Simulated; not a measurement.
A starting guess for VN:

```
CELL_PARAMETERS angstrom
      4.59000     0.00000     0.00000
     -2.29500     3.97506     0.00000
      0.00000     0.00000     3.70374
ATOMIC_POSITIONS crystal
  V  0.50000 0.00000 0.00000
  V  0.50000 0.50000 0.00000
  V  0.00000 0.50000 0.00000
  N  0.00000 0.00000 0.00000
  N  0.33333 0.66667 0.50000
  N  0.66667 0.33333 0.50000
```

Spin-polarised; directions of the starting spins, atom by atom: ↑ ↑ ↑ 0 0 0.

Question: What pressure does the unnamed program at the PBEsol level (PAW) find here?

Answer: -29.0 GPa.

Question: Cell and atoms are relaxed under the start's symmetry. What changes?

Answer: The volume shrinks by 14.9 % and the energy changes by -639 meV/atom; space group P6/mmm. Structure at the end of this first relaxation, on a coarse k-mesh:
```
CELL_PARAMETERS angstrom
      4.73525     0.00000     0.00000
     -2.36763     4.10085     0.00000
      0.00000     0.00000     2.95986
ATOMIC_POSITIONS crystal
  V  0.50000 0.00000 0.00000
  V  0.50000 0.50000 0.00000
  V  0.00000 0.50000 0.00000
  N  0.00000 0.00000 0.00000
  N  0.33333 0.66667 0.50000
  N  0.66667 0.33333 0.50000
```

A made-up cell: these elements were put on the sites of a structure type; neither database checked (COD, Materials Project) lists it. It is not the phase usual at ambient conditions (space group No. 225). The PBEsol (later HSE06) relaxation kept the symmetry of its start; its stability against distortions is not shown here. The workflow began spin-polarised and lost its moments.

Potentials: the later of the program's two PAW sets.
